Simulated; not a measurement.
An input:

Input:
```yaml
crystal:
  lattice:
    - [0.0, 5.5337726601, 5.5337726601]
    - [5.5337726601, 0.0, 5.5337726601]
    - [5.5337726601, 5.5337726601, 0.0]
  atoms:
    - { symbol: Cs, position: [0.75, 0.75, 0.75] }
    - { symbol: Cs, position: [0.25, 0.25, 0.25] }
    - { symbol: In, position: [0.0, 0.0, 0.0] }
    - { symbol: Ag, position: [0.5, 0.5, 0.5] }
    - { symbol: Br, position: [0.7559910979, 0.2440089021, 0.2440089021] }
    - { symbol: Br, position: [0.2440089021, 0.7559910979, 0.7559910979] }
    - { symbol: Br, position: [0.2440089021, 0.7559910979, 0.2440089021] }
    - { symbol: Br, position: [0.7559910979, 0.2440089021, 0.7559910979] }
    - { symbol: Br, position: [0.2440089021, 0.2440089021, 0.7559910979] }
    - { symbol: Br, position: [0.7559910979, 0.7559910979, 0.2440089021] }
kpoints:
  mp_grid: { grid: [5, 5, 5] }
  band_path:
    path:
      - [[0.0, 0.0, 0.0], [0.5, 0.0, 0.5], [0.625, 0.25, 0.625]]  # Γ-X-U
      - [[0.375, 0.375, 0.75], [0.0, 0.0, 0.0], [0.5, 0.5, 0.5], [0.5, 0.25, 0.75], [0.5, 0.0, 0.5]]  # K-Γ-L-W-X
      - [VBM, CBM]
    npoints: 18
hamiltonian:
  xc: r2scan
  pseudopotentials: { kind: paw }
scf:
  n_extra_bands: 20
  convergence: { dr2_threshold: 0.0000000001 }
  occupations: { method: fixed }
checkpoint: { write: static.run }
output:
  forces: true
  stress: true
  eigenvalues: true
  cutoff_correction: 700 eV
  dos:
    e_range: [-15.0, 12.0]
    de: 0.05
    nscf_kmesh: { grid: [7, 7, 7] }
    projected: { site_lists: { cell: [Ag, Br, Cs, In] } }
```

Task: How many symmetry operations and irreducible k-points will the run report?

Result: 48 operations, 10 of 125 k-points.

Task: With a cutoff of 500 eV, how many plane waves at Γ?

Result: 8609.

It took around 4 core-minutes (rough) on shared server cores.

Space group Fm-3m. The workflow started from a Materials Project entry (that database holds measured and hypothetical structures alike); the Crystallography Open Database copy checked does not list it. Whether it is the stable phase at ambient conditions was not checked. The r²SCAN relaxation kept the symmetry of its start; whether a distortion lowers the energy is not shown. The run is not spin-polarised. Spin–orbit coupling is left out wherever it is not named.

Potentials: the later of the program's two PAW sets.

The program is a plane-wave DFT code.
